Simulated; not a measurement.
SiC (rock salt, Fm-3m), PBE in a plane-wave PAW code, all energies at zero smearing, with the estimated change up to a 700 eV cutoff added, with one set of potentials and settings (totals compare only within such a set). Cell of 2 atoms (1 Si, 1 C): -885.689 eV.

| element | reference phase | E (eV/atom) |
|---|---|---|
| Si | Fd-3m, 2 atoms in the cell | -635.8096 |
| C | P6_3/mmc, 4 atoms in the cell | -250.9479 |

Formation energy per atom, worked out: (-885.689 − 1×(-635.8096) − 1×(-250.9479))/2 = 0.534 eV/atom (52 kJ per mol of atoms), at 0 K, without zero-point energy or fitted corrections.

This is a known high-pressure phase of the composition, computed here at zero pressure and temperature. Symmetry was held in the PBE relaxation; whether a distortion lowers the energy is not shown. The volume moved by -25 % from the start of the relaxation. Its formation energy is positive at this level, so the cell may be metastable or incomplete. The references are the lowest solids computed at this level, not always the standard phases.

Potentials: the later of the program's two PAW sets.
